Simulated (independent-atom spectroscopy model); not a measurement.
**CeGeRh: microprobe k-ratios**

Material: CeGeRh, density 8.872 g/cm³ (from a cell in the Crystallography Open Database). k-ratios are calculated against notional pure-element standards by Monte Carlo with 8000 tracks; absorption is included, secondary fluorescence is not, and H to Be give no line.

Beam 15 keV at normal incidence, take-off angle 40°.

```csv
line,mass share (%),k-ratio,k / mass fraction,escaping fraction,mean depth (nm)
Ce Lα,44.4,0.406,0.91,0.91,160
Ge Lα,23.0,0.117,0.51,0.35,210
Rh Lα,32.6,0.296,0.91,0.78,190
```

Run: 0.87 s of CPU time on 1 thread of Intel(R) Xeon(R) Processor @ 2.60GHz (shared host), peak memory 0.87 GiB. The time includes the standards where they had not yet been cached.
